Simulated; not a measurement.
A run. Input:

Input:
```yaml
crystal:
  lattice:
    - [3.6213117661, 0.0, 0.0]
    - [-1.8106558831, 3.1361479845, 0.0]
    - [0.0, 0.0, 46.0]
  periodic: [true, true, false]
  atoms:
    - { symbol: P, position: [0.3333333333, 0.6666666667, 0.3951011231] }
    - { symbol: Ge, position: [0.6666666667, 0.3333333333, 0.4181551834] }
    - { symbol: P, position: [0.6666666667, 0.3333333333, 0.4689506855] }
    - { symbol: Ta, position: [0.0, 0.0, 0.5] }
    - { symbol: P, position: [0.6666666667, 0.3333333333, 0.5310493145] }
    - { symbol: Ge, position: [0.6666666667, 0.3333333333, 0.5818448166] }
    - { symbol: P, position: [0.3333333333, 0.6666666667, 0.6048988769] }
kpoints:
  mp_grid: { grid: [24, 24, 1] }
hamiltonian:
  xc: pbe
  pseudopotentials: { kind: paw }
scf:
  occupations: { method: fermi_dirac, width: 0.1 }
phonons:
  method: dfpt
  response_accuracy: low
  eigenvectors: true
  rigid_motions: translations
```

Output (shortened):

```
Pseudopotential: P, paw, valence charge 5
Pseudopotential: Ge, paw, valence charge 14
Pseudopotential: Ta, paw, valence charge 13
Functional definition: PBE
Crystal: 7 atoms, lattice volume = 522.421 Å³
Basis set: ecut = 420 eV, 10077 PW (Γ), exchange–correlation on 50×50×640 points (8 copies of the dense FFT grid, shifted against one another)
Bands: 38, of which v1, the nominal top of the filled ones, is band 31 counted from 1 (30 counted from 0)
Symmetry: 12 space group operations
k-points: 157 of 576 (irreducible under 2 space group operations, time reversal used)
SCF iter   1: F=—  HF=-21546.356618 eV  |F-HF|=—  |Δ(HF+E_count)|=         —  Δρ=2.08e-3  dr2=3.49e-2  ethr=1.77e-3  ⟨swp⟩=13.1  Hψ=40853  notcnv=0
preconditioner: auto → LDOS
SCF iter   2: F=—  HF=-21546.361846 eV  |F-HF|=—  |Δ(HF+E_count)|=   5.23e-3  Δρ=1.27e-3  dr2=3.90e-2  ethr=5.71e-5  ⟨swp⟩=3.4  Hψ=16332  notcnv=0  defer=30
SCF iter   3: F=—  HF=-21546.355575 eV  |F-HF|=—  |Δ(HF+E_count)|=   6.27e-3  Δρ=3.77e-4  dr2=4.12e-3  ethr=5.71e-5  ⟨swp⟩=2.5  Hψ=8949  notcnv=0  defer=30
SCF iter   4: F=—  HF=-21546.354983 eV  |F-HF|=—  |Δ(HF+E_count)|=   5.92e-4  Δρ=1.07e-4  dr2=9.49e-5  ethr=6.75e-6  ⟨swp⟩=3.0  Hψ=9913  notcnv=0  defer=30
SCF iter   5: F=—  HF=-21546.354972 eV  |F-HF|=—  |Δ(HF+E_count)|=   1.08e-5  Δρ=3.34e-5  dr2=7.55e-6  ethr=1.56e-7  ⟨swp⟩=3.5  Hψ=13773  notcnv=0  defer=30
SCF iter   6: F=—  HF=-21546.354975 eV  |F-HF|=—  |Δ(HF+E_count)|=   2.77e-6  Δρ=1.03e-5  dr2=6.35e-7  ethr=1.24e-8  ⟨swp⟩=3.0  Hψ=11457  notcnv=0  defer=30
SCF iter   7: F=—  HF=-21546.355035 eV  |F-HF|=—  |Δ(HF+E_count)|=   6.00e-5  Δρ=2.88e-6  dr2=1.20e-7  ethr=1.04e-9  ⟨swp⟩=3.6  Hψ=12967  notcnv=0  defer=7
SCF iter   8: F=—  HF=-21546.355035 eV  |F-HF|=—  |Δ(HF+E_count)|=   5.60e-8  Δρ=7.98e-7  dr2=5.16e-9  ethr=1.96e-10  ⟨swp⟩=2.9  Hψ=9807  notcnv=0  defer=7
SCF iter  11: F=-21546.355035 eV  HF=-21546.355035 eV  |F-HF|=9.46e-11  |Δ(HF+E_count)|=  4.40e-10  Δρ=1.64e-8  dr2=1.63e-12  ethr=1.00e-12  ⟨swp⟩=14.0  Hψ=42516  notcnv=0
SCF 1 converged in 11 iterations: F = -21546.355035 eV  dr2 = 1.63e-12
DFPT response loops at Γ: preconditioner auto → none (partly filled bands, converged f_vac=0.707); β = 0.50; Broyden in place of MSR1
SCF converged after 11 iterations
Free energy (F): -21546.355035 eV
Harris-Foulkes:  -21546.355035 eV  (|F-HF|=9.46e-11)
Internal energy: -21546.281168 eV  (E = F + TS)
E sigma→0 (E₀):  -21546.318102 eV
Entropy (-TS):   -0.073867 eV (-10.552 meV/atom)
Fermi energy:    -5.293291 eV
--- Per-component energies (eV) ---
  E_band       = -1329.181021
  E_kinetic    = 867.020201
  E_local      = -234408.503126  (includes V_loc(G=0)·N_el)
  E_nonlocal   = 988.779953
  E_hartree    = 116284.719383
  E_xc         = -614.106543
  E_vxc        = -574.342898  (∫ρ·V_xc dr)
  E_paw        = -14715.327500  (= ΣΔE_a)
  E_vpaw       = -771.574950  (= ΣTr[D̂ρ^β])
  E_aug_tail   = 0.000830  (compensation charges beyond the density's cutoff)
  E_ewald      = 110051.135634
  E_smearing   = -0.073867  (= −TS)
  E_closure    =  0.000000  (closes the sum)
  Σ components = -21546.355035   (vs F -21546.355035, Δ=0.00e0)
  [band-id]    e_kinetic+e_local+e_nonlocal+2·e_hartree+e_vxc+e_vpaw+e_augmentation_tail = -1329.181225   (vs E_band -1329.181021, Δ=-2.04e-4)
--- Band table (eV; the first three rows and the last of 157) ---
  k-point 0: bands = ["-73.1168", "-39.6365", "-39.6365", "-39.5365", "-29.9961", "-29.9960", "-29.9937", "-29.9937", "-29.9937", "-29.9937", "-29.9620", "-29.9620", "-29.9620", "-29.9620", "-18.6251", "-18.5465", "-17.1384", "-15.3812", "-12.2872", …
  k-point 1: bands = ["-73.1167", "-39.6387", "-39.6370", "-39.5361", "-29.9961", "-29.9961", "-29.9936", "-29.9936", "-29.9935", "-29.9935", "-29.9621", "-29.9621", "-29.9619", "-29.9619", "-18.6026", "-18.5241", "-17.1165", "-15.3722", "-12.2728", …
  k-point 2: bands = ["-73.1165", "-39.6454", "-39.6386", "-39.5351", "-29.9964", "-29.9963", "-29.9933", "-29.9933", "-29.9929", "-29.9929", "-29.9624", "-29.9624", "-29.9617", "-29.9617", "-18.5351", "-18.4569", "-17.0515", "-15.3458", "-12.2319", …
  k-point 156: bands = ["-73.1128", "-39.7435", "-39.6914", "-39.5151", "-30.0015", "-30.0015", "-29.9887", "-29.9887", "-29.9840", "-29.9840", "-29.9639", "-29.9639", "-29.9570", "-29.9570", "-16.5143", "-16.3734", "-15.5561", "-14.9200", "-13.1905", …
--- Phonons (Γ-DFPT): 8 representative perturbations + reference, on 157 of 576 k-points (Σ response iterations 41) ---
  ASR residual: 5.409e-4 → 0.000e0 eV/Å²; symmetrization residual: 2.916e-4 eV/Å²
  ASR residual per site (eV/Å²): 2.95e-4 1.94e-4 8.03e-5 5.41e-4 8.03e-5 1.94e-4 2.95e-4
  Γ frequencies (cm⁻¹): 0.00 0.00 0.00 43.85 43.85 64.83 64.83 117.35 157.48 240.64 240.64 320.27 320.27 346.40 349.36 358.87 358.87 359.46 359.46 398.96 430.23
  non-analytic LO–TO correction: not included (Born effective charges unavailable; polar crystals: no LO–TO splitting at Γ)
```

Cost: about 40 core-minutes (a rough figure) on shared cores.

Space group P-6m2 (MA2Z4 (prismatic core, outer Z over the empty site)-type). The layer was typed in or built on a layer type; whether it exists free-standing was not checked. The PBE relaxation kept the symmetry of its start; the Γ frequencies show no instability within this cell, but stability against distortions that need a larger cell is not shown here. No spin polarisation was allowed. As this level gives no gap, phonon frequencies hold no LO–TO term and depend on the k-mesh and smearing (Fermi–Dirac, 0.1 eV here). Spin–orbit coupling is left out wherever it is not named.

Potentials: the later of the program's two PAW sets.

The program is a plane-wave DFT code.
